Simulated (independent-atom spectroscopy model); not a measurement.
# Angle-resolved photoemission from 2.2 nm BaTiO₃ on Si

Simulated: angle-resolved photoelectron peak ratio of a uniform film on a substrate, with effective attenuation lengths from TPP-2M inelastic mean free paths (nominal band gaps) corrected for elastic scattering by the single-scattering albedo, Dirac-Hartree-Slater cross sections, magic-angle geometry in the dipole approximation. Angles are from the surface normal. Film BaTiO₃ (5.79 g/cm³) on Si (2.33 g/cm³), photon energy 9251.7 eV, peaks Ba 2p3/2 (film) and Si 1s (substrate).

Attenuation lengths: 5.29 nm for the film peak in the film, 9.11 nm for the substrate peak in the film and 12.1 nm in the substrate.

The ratio is R = R∞·[1 − exp(−d/(L_f cos θ))]/exp(−d/(L_s cos θ)), with L_f and L_s the first two lengths and R∞ = 1.400 the ratio of the bulk signals, which holds the third.

```
emission angle (°)  film/substrate ratio
                 0                 0.606
                10                 0.616
                20                 0.647
                30                 0.705
                40                 0.804
                45                 0.876
                50                 0.971
                55                  1.10
```
